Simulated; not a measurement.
Here is the system:

HfCo3B2:
```cif
data_B2Co3Hf
_chemical_formula_sum 'B2 Co3 Hf1'
_space_group_name_H-M_alt 'P6/mmm'
_space_group_IT_number 191
_space_group_name_Hall '-P 6 2'
_cell_length_a 4.79466
_cell_length_b 4.79466
_cell_length_c 3.02143
_cell_angle_alpha 90.000
_cell_angle_beta 90.000
_cell_angle_gamma 120.000
loop_
_atom_site_label
_atom_site_type_symbol
_atom_site_symmetry_multiplicity
_atom_site_Wyckoff_symbol
_atom_site_fract_x
_atom_site_fract_y
_atom_site_fract_z
_atom_site_occupancy
B1 B 2 c 0.33333 0.66667 0.00000 1
Co1 Co 3 g 0.50000 0.50000 0.50000 1
Hf1 Hf 1 a 0.00000 0.00000 0.00000 1
```

This is the r²SCAN-relaxed structure.

### Question
All from DFT-r²SCAN with PAW potentials, unless another level is named. Estimate the electronic character.

### Answer
metallic (no gap).

### Question
Next, the formation energy from the elements (no fitted shifts)?

### Answer
-0.49 eV/atom.

### Question
What about the density of states at the Fermi level?

### Answer
0.34 states/eV per atom (mean over ±0.08 eV).

The workflow started from an entry of the Crystallography Open Database (COD). Whether it is the stable phase at ambient conditions was not checked. Symmetry was held in the r²SCAN relaxation; whether a distortion lowers the energy is not shown. The workflow began spin-polarised and lost its moments. The references are the lowest solids computed at this level, not always the standard phases. Spin–orbit coupling is left out wherever it is not named.

Potentials: the later of the program's two PAW sets.
